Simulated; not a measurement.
## Cs2ThCl6: reading a single point

```xyz
9
Lattice="7.6646 0.0000 0.0000 -3.8323 6.6377 0.0000 0.0000 0.0000 6.0781" Properties=species:S:1:pos:R:3 pbc="T T T"
Th    0.0000    0.0000    0.0000
Cl   -1.7858    5.4562    1.5560
Cl    0.0000    2.3630    1.5560
Cl    1.7858    5.4562    1.5560
Cl    5.6181    1.1815    4.5221
Cl    2.0464    1.1815    4.5221
Cl    3.8323    4.2747    4.5221
Cs   -0.0004    4.4254    4.5586
Cs    3.8327    2.2124    1.5195
```

The numbers come from plane-wave PAW DFT: r2SCAN, no spin polarisation, 500 eV, 4×4×4 Γ-centred k points, fermi-dirac occupations (width 0.1 eV). Nothing was relaxed.

Q: What do density and ELF say about some of the short contacts?

A: Th–Cl at 2.83 Å: least valence density 0.34 e/Å³ and ELF 0.26 there. Cs–Cl at 3.64 Å: least valence density 0.05 e/Å³ and ELF 0.03 there, a closed-shell (ionic or weak) contact. These are pseudo-fields; inside the PAW spheres they differ from the all-electron ones.

Q: Where is the largest force?

A: The largest is on Cl5 (and as large on other atoms): 1.33 eV/Å, components (0.95, -0.55, 0.75). It makes 1° with the line to a nearest neighbour, Th1 at 2.83 Å, pointing towards it.

Q: What does the stress say?

A: The pressure is -3.1 GPa (compression positive), so with the atoms held at these fractions the cell would first shrink; the forces are large, so a full relaxation may end otherwise.

Q: What is the character of the valence top and the conduction bottom?

A: Within 0.7 eV of the edges, the states project mainly on Cl p (95 %) below the gap and on Th f (94 %) above it.

Q: How is the charge shared?

A: Bader charges in e: Cs +0.89, Th +2.64, Cl -0.74. In the mean Th gives up most and Cl takes most.

Q: What is the formation energy?

A: -2.43 eV an atom against the elements' usual phases (free molecules for gases, crystals otherwise, with no correction for O₂ or N₂), so it is bound against them; other compounds may still compete. Relaxing would lower it.

Q: What is the band gap?

A: The gap is 4.19 eV, indirect (the least direct gap found is 4.21 eV).

Origin: a database entry at a rescaled volume. Caveats: no spin-orbit coupling, which can shift this gap by tenths of an eV.

Cost: the run behind this (9 atoms in its input) needed 1.8 min of wall time on one thread (processor not recorded). The program was a development build.
